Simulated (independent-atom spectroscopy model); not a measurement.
**X-ray reflectivity of HfO₂ / InP**

Calculated: specular X-ray reflectivity by Parratt recursion with Névot-Croce roughness and Henke factors; no beam divergence or background; θ is the grazing angle of incidence, not 2θ. Photon energy 10000 eV; layers from the top.

| layer | density (g/cm³) | thickness (nm) | roughness of its top (nm) |
| --- | --- | --- | --- |
| HfO₂ | 8.33 | 5.9 | 0.96 |
| InP | 4.81 | substrate | 0.95 |

(θ (°), log₁₀ R): (0.100, -0.04), (0.150, -0.07), (0.200, -0.12), (0.250, -0.37), (0.300, -0.73), (0.350, -1.03), (0.400, -1.34), (0.450, -1.67), (0.500, -2.03), (0.550, -2.43), (0.600, -2.87), (0.650, -3.28), (0.700, -3.54), (0.750, -3.61), (0.800, -3.65), (0.850, -3.72), (0.900, -3.85), (0.950, -4.02), (1.000, -4.25), (1.050, -4.53), (1.100, -4.86), (1.150, -5.24), (1.200, -5.65), (1.250, -5.98), (1.300, -6.12), (1.350, -6.18), (1.400, -6.25), (1.450, -6.37), (1.500, -6.54), (1.550, -6.77), (1.600, -7.05), (1.650, -7.38), (1.700, -7.77), (1.750, -8.21), (1.800, -8.67)

The reflectivity stays below one half from 0.25° on. Away from its ends the grid shows no minima deeper than 0.02 in log₁₀ R, and log₁₀ R is -8.7 at 1.8°.
